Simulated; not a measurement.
Input file for the unnamed code:

Unnamed-code input:
```yaml
crystal:
  lattice:
    - [3.1969074459, 0.0, 0.0]
    - [-1.5984537229, 2.7686030617, 0.0]
    - [0.0, 0.0, 3.0296314166]
  atoms:
    - { symbol: Sn, position: [0.0, 0.0, 0.0] }
kpoints:
  mp_grid: { grid: [15, 15, 13] }
basis: { xc_grid: 2 }
hamiltonian:
  xc: pbesol
  pseudopotentials: { kind: paw }
scf:
  occupations: { method: gaussian, width: 0.1 }
relax:
  f_tol: 0.01
  max_steps: 60
  cell: { stress_tol: 0.008 }
output: { eigenvalues: true }
```

Output (shortened):

```
Relaxation: its limit of steps is 60 (relax.max_steps)
Pseudopotentials: kind: paw
Pseudopotential: Sn, paw, valence charge 14
Functional definition: PBEsol
Crystal: 1 atoms, lattice volume = 26.815 Å³
Basis set: ecut = 420 eV, 527 PW (Γ), exchange–correlation on 48×48×48 points (8 copies of the dense FFT grid, shifted against one another)
Bands: 11, of which v1, the nominal top of the filled ones, is band 7 counted from 1 (6 counted from 0)
Symmetry: 24 space group operations
Space group: P6/mmm (ITA 191), of the structure as read, at distance tolerance 3.0e-5 Å
k-points: 189 of 2925
PAW frozen core: Sn, regenerated for the run's functional, and the local potential with it
Initial wavefunctions: pseudopotential atomic-orbital guess
Eigensolver: davidson
Functional: x = pbesol(κ = 0.804, μ = 0.12345679012345678), c = pbesol(β = 0.046)
SCF iter   1: F=—  HF=-5949.780821 eV  |F-HF|=—  |Δ(HF+E_count)|=         —  Δρ=2.98e-3  dr2=1.48e-3  ethr=1.77e-3  ⟨swp⟩=5.0  Hψ=12232  notcnv=0
all-band conjugate gradients solve this SCF's bands
preconditioner: auto → none
SCF iter   2: F=—  HF=-5949.779552 eV  |F-HF|=—  |Δ(HF+E_count)|=   1.27e-3  Δρ=1.59e-3  dr2=4.58e-4  ethr=1.06e-5  ⟨swp⟩=1.8  Hψ=3757  notcnv=0
SCF iter   3: F=—  HF=-5949.779387 eV  |F-HF|=—  |Δ(HF+E_count)|=   1.65e-4  Δρ=3.35e-4  dr2=1.98e-5  ethr=3.27e-6  ⟨swp⟩=2.0  Hψ=3369  notcnv=0
SCF iter   4: F=—  HF=-5949.779376 eV  |F-HF|=—  |Δ(HF+E_count)|=   1.12e-5  Δρ=2.70e-4  dr2=1.31e-5  ethr=1.41e-7  ⟨swp⟩=2.0  Hψ=3374  notcnv=0
SCF iter   5: F=—  HF=-5949.779370 eV  |F-HF|=—  |Δ(HF+E_count)|=   6.12e-6  Δρ=1.48e-4  dr2=3.95e-6  ethr=9.37e-8  ⟨swp⟩=2.0  Hψ=3165  notcnv=0
SCF iter   6: F=—  HF=-5949.779368 eV  |F-HF|=—  |Δ(HF+E_count)|=   2.48e-6  Δρ=4.99e-5  dr2=4.44e-7  ethr=2.82e-8  ⟨swp⟩=2.0  Hψ=2993  notcnv=0
SCF iter   7: F=-5949.779367 eV  HF=-5949.779367 eV  |F-HF|=9.24e-9  |Δ(HF+E_count)|=   3.11e-7  Δρ=6.74e-6  dr2=6.63e-9  ethr=7.14e-10  ⟨swp⟩=6.2  Hψ=10141  notcnv=0
SCF 1 converged in 7 iterations: F = -5949.779367 eV  dr2 = 6.63e-9
relax step   1: F+E_penalty+E_count = -5949.77936732 eV  Δ(F+E_penalty+E_count) = +0.000e0 eV  max|allowed force component| = 0.000e0 eV/Å  Δτ_max = 0.0000 Å  P = +0.165 GPa  Ω = 26.815 Å³  (7 SCF iters, dr2 threshold 1.00e-7 eV, accepted)
density extrapolation: transplant  |δρ|_rms = 1.279e-2 e/Å³  SAD shift = 7.659e-3 e/Å³
Crystal: 1 atoms, lattice volume = 26.908 Å³
Initial density: handed on by an earlier stage of this run
Initial wavefunctions: those handed on with the density
iter 1 solved again at ethr=8.81e-8 eV; its pass at ethr=3.10e-3 eV (dr2=1.23e-5 eV) is discarded
SCF iter   1: F=—  HF=-5949.779852 eV  |F-HF|=—  |Δ(HF+E_count)|=         —  Δρ=2.11e-4  dr2=1.67e-5  ethr=8.81e-8  ⟨swp⟩=3.1  Hψ=18450  notcnv=0
preconditioner: auto → none
SCF iter   2: F=—  HF=-5949.779847 eV  |F-HF|=—  |Δ(HF+E_count)|=   4.89e-6  Δρ=7.66e-5  dr2=1.52e-6  ethr=8.81e-8  ⟨swp⟩=1.8  Hψ=2270  notcnv=0
SCF iter   3: F=-5949.779847 eV  HF=-5949.779847 eV  |F-HF|=1.73e-8  |Δ(HF+E_count)|=   1.54e-7  Δρ=1.45e-5  dr2=2.07e-8  ethr=7.14e-10  ⟨swp⟩=3.8  Hψ=9171  notcnv=0
SCF 2 converged in 3 iterations: F = -5949.779847 eV  dr2 = 2.07e-8
relax step   2: F+E_penalty+E_count = -5949.77984710 eV  Δ(F+E_penalty+E_count) = -4.798e-4 eV  max|allowed force component| = 0.000e0 eV/Å  Δτ_max = 0.0000 Å  P = -0.067 GPa  Ω = 26.908 Å³  energy of the carried Pulay correction = -2.048e-5 eV  (3 SCF iters, dr2 threshold 1.00e-7 eV, accepted)
density extrapolation: transplant  |δρ|_rms = 1.284e-2 e/Å³  SAD shift = 1.235e-3 e/Å³
Crystal: 1 atoms, lattice volume = 26.874 Å³
iter 1 solved again at ethr=6.19e-10 eV; its pass at ethr=3.10e-3 eV (dr2=8.67e-8 eV) is discarded
SCF iter   1: F=—  HF=-5949.779864 eV  |F-HF|=—  |Δ(HF+E_count)|=         —  Δρ=2.55e-5  dr2=1.58e-7  ethr=6.19e-10  ⟨swp⟩=3.0  Hψ=18372  notcnv=0
preconditioner: auto → none
SCF iter   2: F=—  HF=-5949.779864 eV  |F-HF|=—  |Δ(HF+E_count)|=   6.78e-8  Δρ=1.28e-5  dr2=2.65e-8  ethr=6.19e-10  ⟨swp⟩=2.6  Hψ=3407  notcnv=0
SCF iter   3: F=-5949.779864 eV  HF=-5949.779864 eV  |F-HF|=5.28e-11  |Δ(HF+E_count)|=   3.37e-9  Δρ=2.02e-6  dr2=7.89e-10  ethr=1.71e-10  ⟨swp⟩=4.6  Hψ=7395  notcnv=0
SCF 3 converged in 3 iterations: F = -5949.779864 eV  dr2 = 7.89e-10
relax step   3: F+E_penalty+E_count = -5949.77986419 eV  Δ(F+E_penalty+E_count) = -1.709e-5 eV  max|allowed force component| = 0.000e0 eV/Å  Δτ_max = 0.0000 Å  P = +0.004 GPa  Ω = 26.874 Å³  energy of the carried Pulay correction = -1.345e-5 eV  (3 SCF iters, dr2 threshold 2.39e-8 eV, accepted)
density extrapolation: transplant  |δρ|_rms = 1.286e-2 e/Å³  SAD shift = 9.419e-5 e/Å³
Crystal: 1 atoms, lattice volume = 26.877 Å³
iter 1 solved again at ethr=2.66e-12 eV; its pass at ethr=3.10e-3 eV (dr2=3.73e-10 eV) is discarded
SCF iter   1: F=—  HF=-5949.779864 eV  |F-HF|=—  |Δ(HF+E_count)|=         —  Δρ=1.82e-6  dr2=1.22e-9  ethr=2.66e-12  ⟨swp⟩=3.0  Hψ=18344  notcnv=0
preconditioner: auto → none
SCF iter   2: F=-5949.779864 eV  HF=-5949.779864 eV  |F-HF|=4.18e-11  |Δ(HF+E_count)|=   9.13e-8  Δρ=6.27e-7  dr2=1.07e-10  ethr=1.78e-12  ⟨swp⟩=3.0  Hψ=7094  notcnv=0
SCF 4 converged in 2 iterations: F = -5949.779864 eV  dr2 = 1.07e-10
relax step   4: F+E_penalty+E_count = -5949.77986383 eV  Δ(F+E_penalty+E_count) = +3.626e-7 eV  max|allowed force component| = 0.000e0 eV/Å  Δτ_max = 0.0000 Å  P =  0.000 GPa  Ω = 26.877 Å³  energy of the carried Pulay correction = -1.387e-5 eV  (2 SCF iters, dr2 threshold 2.49e-10 eV, accepted)
Crystal: 1 atoms, lattice volume = 26.877 Å³
Initial wavefunctions: pseudopotential atomic-orbital guess (no wavefunctions were taken with the density)
iter 1 solved again at ethr=1.50e-7 eV; its pass at ethr=3.10e-3 eV (dr2=2.10e-5 eV) is discarded
SCF iter   1: F=—  HF=-5949.779880 eV  |F-HF|=—  |Δ(HF+E_count)|=         —  Δρ=6.65e-6  dr2=1.91e-9  ethr=1.50e-7  ⟨swp⟩=2.8  Hψ=17127  notcnv=0
preconditioner: auto → none
SCF iter   2: F=—  HF=-5949.779880 eV  |F-HF|=—  |Δ(HF+E_count)|=   6.90e-8  Δρ=3.21e-6  dr2=4.38e-10  ethr=1.36e-11  ⟨swp⟩=2.6  Hψ=3585  notcnv=0
SCF iter   3: F=—  HF=-5949.779880 eV  |F-HF|=—  |Δ(HF+E_count)|=  7.60e-10  Δρ=9.00e-7  dr2=3.22e-11  ethr=3.13e-12  ⟨swp⟩=3.0  Hψ=3436  notcnv=0
SCF iter   4: F=—  HF=-5949.779880 eV  |F-HF|=—  |Δ(HF+E_count)|=  6.91e-11  Δρ=1.03e-7  dr2=9.25e-13  ethr=2.30e-13 (applied; sched 1.00e-12)  ⟨swp⟩=2.0  Hψ=3346  notcnv=0
SCF iter   5: F=-5949.779880 eV  HF=-5949.779880 eV  |F-HF|=9.09e-13  |Δ(HF+E_count)|=  9.09e-13  Δρ=1.65e-8  dr2=3.17e-14  ethr=1.00e-12  ⟨swp⟩=5.1  Hψ=7625  notcnv=0
SCF 5 converged in 5 iterations: F = -5949.779880 eV  dr2 = 3.17e-14
relax step   5: F+E_penalty+E_count = -5949.77988002 eV  Δ(F+E_penalty+E_count) = -1.619e-5 eV  max|allowed force component| = 0.000e0 eV/Å  Δτ_max = 0.0000 Å  P = +0.000 GPa  Ω = 26.877 Å³  stress off target by 6.62e-4 GPa  SCF on the basis re-selected at this cell (its energy is not comparable with the rows above)  (5 SCF iters)
basis re-selected at this cell: Δ(F+E_penalty+E_count) = -1.619e-5 eV, ΔP = +0.000 GPa vs the last step
SCF converged after 5 iterations
Stability not checked (too_few_readings)
Free energy (F): -5949.779880 eV
Harris-Foulkes:  -5949.779880 eV  (|F-HF|=9.09e-13)
Internal energy: -5949.777204 eV  (E = F + TS)
E sigma→0 (E₀):  -5949.778542 eV
Entropy (-TS):   -0.002676 eV (-2.676 meV/atom)
Fermi energy:    10.786768 eV
--- Per-component energies (eV) ---
  E_band       = -81.397447
  E_kinetic    = 187.160877
  E_local      = -842.852368  (includes V_loc(G=0)·N_el)
  E_nonlocal   = -30.620002
  E_hartree    = 528.072914
  E_xc         = -379.565860
  E_vxc        = -97.291723  (∫ρ·V_xc dr)
  E_paw        = -4064.625384  (= ΣΔE_a)
  E_vpaw       = -353.940052  (= ΣTr[D̂ρ^β])
  E_aug_tail   =  0.000000  (compensation charges beyond the density's cutoff)
  E_ewald      = -1347.632220
  E_core_change = 0.284840  (= ΣΔE_core)
  E_smearing   = -0.002676  (= −TS)
  E_closure    = 0.000000  (closes the sum)
  Σ components = -5949.779880   (vs F -5949.779880, Δ=0.00e0)
  [band-id]    e_kinetic+e_local+e_nonlocal+2·e_hartree+e_vxc+e_vpaw+e_augmentation_tail = -81.397442   (vs E_band -81.397447, Δ=4.95e-6)
--- Forces (eV/Å), atoms counted from 1 ---
  atom   1  Sn     0.00000000     0.00000000     0.00000000
  max |Σ_I F_I| component: 0.0 eV/Å
--- Stress (GPa, compression-positive) ---
        0.000662       0.000000       0.000000
        0.000000       0.000662       0.000000
        0.000000       0.000000      -0.000369
  P = ⅓ Tr σ = 0.0003 GPa (0.003 kbar)
  The stress holds the Pulay correction. Without it, at fixed plane waves, as pw.x and ABINIT print it: P = -0.0333 GPa
  The stress includes an estimate of the error left by incomplete SCF convergence (largest component  0.0000 GPa; it does not cover the PAW one-centre terms).
--- Band table (eV; the first three rows and the last of 189) ---
  k-point 0: bands = ["-10.8717", "-10.6821", "-10.6821", "-10.4596", "-10.4596", "-0.4868", "16.1575", "17.9005", "17.9005", "19.6261", "21.7097"]
  k-point 1: bands = ["-10.8515", "-10.6812", "-10.6812", "-10.4665", "-10.4665", "-0.3880", "14.8679", "18.0160", "18.0160", "20.9193", "21.7926"]
  k-point 2: bands = ["-10.7956", "-10.6786", "-10.6786", "-10.4853", "-10.4853", "-0.0918", "12.7623", "18.3545", "18.3545", "22.0376", "22.3905"]
  k-point 188: bands = ["-10.6682", "-10.6682", "-10.5678", "-10.5678", "-10.3519", "8.0673", "10.1164", "10.4164", "10.4164", "15.2751", "15.2751"]
  band table: 11 of 11 bands, residual norms ≤ 1.0e-3 eV
--- Relaxed structure (4 steps of the walk, 4 accepted, 1 SCFs on fresh bases) ---
  F+E_penalty+E_count = -5949.77988002 eV   max|allowed force component| = 0.000e0 eV/Å   (the final SCF, on the basis selected at the relaxed cell)
to start a new deck from the relaxed geometry:
  cell:  # Å, volume = 26.8765 Å³
    - [3.207900093477501, -2.8966792783212616e-11, 0.0]
    - [-1.6039500467136643, 2.778122973768474, 0.0]
    - [0.0, 0.0, 3.015785982990956]
  atoms:
    - { symbol: Sn, position: [0.0, 0.0, 0.0] }
```

Cost: about 15 core-seconds (a rough figure) on shared cores.

The start of the workflow was typed in or built on a structure type; neither database checked (COD, Materials Project) lists it. It is not the phase usual at ambient conditions (space group No. 141). The cell was relaxed with PBEsol under the symmetry of its start; its stability against distortions is not shown here. Spin–orbit coupling is left out wherever it is not named.

Potentials: the later of the program's two PAW sets.

The unnamed code is a plane-wave DFT program.
